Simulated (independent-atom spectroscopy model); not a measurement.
Simulated ion backscattering from a thin film (Rutherford cross sections with L'Ecuyer screening, mean atomic weights, no energy loss or resonances); ideal resolution, and atoms about as light as the ion give no peak. Conditions: 2 MeV ⁴He ions, scattering angle 120°.

Problem. Which composition gives this spectrum?

| energy (keV) | relative intensity |
| --- | --- |
| 1300 | 26.5 |
| 1530 | 60.3 |
| 1631 | 100.0 |

In this model the signal per atom, relative to the largest, is 0.265 for the peak at 1300, 0.603 for the peak at 1530, 1.00 for the peak at 1631.

A. Sc₃Co₂Si₃
B. ScCoSi
C. Sc₂Co₃Si
D. Sc₂CoSi₂

Solution. B. Assignments: 1300 Si, 1530 Sc, 1631 Co. Intensity over signal per atom gives Si 26.5/0.265 ≈ 100, Sc 60.3/0.603 ≈ 100, Co 100.0/1.00 ≈ 100, in the ratio 1 : 1 : 1.
